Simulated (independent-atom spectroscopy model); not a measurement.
Model calculation of the refractive index n = 1 − δ + i β from Henke atomic scattering factors, independent atoms; the tables cover 30 eV to 30 keV.

The intended calculation: Li₂Mn₄N₃, density 5.159 g/cm³, photon energy 12398.4 eV.

**Question.** This was typed. What does the program do?

```yaml
formula: Li2Mn4N3
density: 5.159   # g/cm3
photon_energy: 12.3984   # eV
```

**Answer.** It refuses the input: photon energy outside the tables. The energy was typed in keV where eV is read. The sound input gives δ = 6.492e-06 and β = 2.770e-07.
